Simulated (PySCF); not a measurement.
A molecule has these computed properties:

```
Item                                                                                                  Result
------------------------------------------------------------------------------------------------  ----------
mean static polarisability (HF/def2-TZVPD, PySCF; gas phase, geometry PBE0-D3(BJ)/def2-TZVPD)     31.8 bohr³
highest occupied level (B3LYP/def2-TZVPD, PySCF; gas phase, geometry PBE0-D3(BJ)/def2-TZVPD)        -4.72 eV
dipole moment (PBE/def2-TZVPD, PySCF; gas phase, geometry PBE0-D3(BJ)/def2-TZVPD)                     7.92 D
orbital gap (B3LYP/def2-TZVPD, PySCF; gas phase, geometry PBE0-D3(BJ)/def2-TZVPD)                    2.51 eV
orbital gap (HF/def2-TZVPD, PySCF; gas phase, geometry PBE0-D3(BJ)/def2-TZVPD)                       7.14 eV
dipole moment (HF/def2-TZVPD, PySCF; gas phase, geometry PBE0-D3(BJ)/def2-TZVPD)                     11.22 D
mean static polarisability (PBE/def2-TZVPD, PySCF; gas phase, geometry PBE0-D3(BJ)/def2-TZVPD)    56.1 bohr³
highest occupied level (HF/def2-TZVPD, PySCF; gas phase, geometry PBE0-D3(BJ)/def2-TZVPD)           -7.73 eV
mean static polarisability (B3LYP/def2-TZVPD, PySCF; gas phase, geometry PBE0-D3(BJ)/def2-TZVPD)  50.6 bohr³
```

### Question
Identify it.
A. CaF+ (SMILES [F][Ca+])
B. CaO (SMILES [O]=[Ca])
C. CaF2 (SMILES [F][Ca][F])
D. CaF (SMILES [F][Ca], multiplicity 2)

### Answer
B, CaO (SMILES [O]=[Ca]). The others differ: CaF (SMILES [F][Ca], multiplicity 2) has dipole moment 2.86 D (PBE/def2-TZVPD, PySCF) and mean static polarisability 140 bohr³ (PBE/def2-TZVPD, PySCF); CaF2 (SMILES [F][Ca][F]) has orbital gap 6.64 eV (B3LYP/def2-TZVPD, PySCF; gas phase, geometry PBE0-D3(BJ)/def2-TZVP) and mean static polarisability 23.1 bohr³ (B3LYP/def2-TZVPD, PySCF; gas phase, geometry PBE0-D3(BJ)/def2-TZVP); CaF+ (SMILES [F][Ca+]) has mean static polarisability 13.9 bohr³ (PBE/def2-TZVPD, PySCF; gas phase, geometry B3LYP-D3(BJ)/def2-TZVPD) and mean static polarisability 13.0 bohr³ (B3LYP/def2-TZVPD, PySCF; gas phase, geometry B3LYP-D3(BJ)/def2-TZVPD).
